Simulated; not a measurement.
Relaxed-ion elastic tensor of NbAg (rock salt, Fm-3m) in GPa (Voigt order), the unnamed program at the PBEsol level (PAW); density 8.56 g/cm³, 19.48 Å³ per atom.

```
  292   56.4   56.4    0.0    0.0    0.0
 56.4    292   56.4    0.0    0.0    0.0
 56.4   56.4    292    0.0    0.0    0.0
  0.0    0.0    0.0  -12.4    0.0    0.0
  0.0    0.0    0.0    0.0  -12.4    0.0
  0.0    0.0    0.0    0.0    0.0  -12.4
```

### Question
Is the crystal mechanically stable?

### Answer
No: the smallest eigenvalue of C is -12.4 GPa.

The start of the workflow was typed in or built on a structure type; neither database checked (COD, Materials Project) lists it. Whether it is the stable phase at ambient conditions was not checked. Symmetry was held in the PBEsol relaxation. At this level the phase is mechanically unstable. The run is not spin-polarised. Its formation energy is positive at this level, so the cell may be metastable or incomplete. As this level gives no gap, shear constants depend on the k-mesh and smearing (Fermi–Dirac, 0.1 eV here).

Potentials: the earlier of the program's two PAW sets. The files were generated under PBE; for other functionals the program regenerates the frozen cores, and for LDA and PBEsol the local potential too.
